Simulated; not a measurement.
# Zn: Cd on the Zn sites

Computed with DFT PBE, scalar-relativistic, plane waves, PAW. Settings: 420 eV cutoff, 14×10×8 k-mesh, Gaussian smearing of 0.10 eV, no spin polarisation.

Reference structure (relaxed):

```
CELL_PARAMETERS angstrom
-1.33698 -2.31572 0.00000
-3.96710 2.29041 0.00000
0.00000 0.00000 -4.94804
ATOMIC_POSITIONS crystal
Zn 0.00000 0.66594 0.75000
Zn 0.50000 0.16594 0.75000
Zn 0.00000 0.33406 0.25000
Zn 0.50000 0.83406 0.25000
```

Cd takes some of the 4 Zn sites (atoms counted from 1 in the order above); cell and atoms are relaxed within the symmetry of each ordered start. The mixing energy is per mixed site over the two end members in this structure and cell, which needn't be the stable phases, so a gain doesn't show that the mixture is stable. These are small ordered cells, not random alloys.

Task: Give the relaxed cell with Cd on sites 1 4.

Result:
```
CELL_PARAMETERS angstrom
-1.47256 -2.55055 0.00000
-4.26011 2.45958 0.00000
0.00000 0.00000 -5.30099
ATOMIC_POSITIONS crystal
Cd 0.00000 0.64914 0.75000
Zn 0.50000 0.15856 0.75000
Zn 0.00000 0.34144 0.25000
Cd 0.50000 0.85086 0.25000
```
Mixing energy 71.3 meV/site, space group Pmmn (59).

Cost: 6 runs of about 19 core-minutes in all, on Intel Xeon 6975P-C (Granite Rapids) (shared hosts).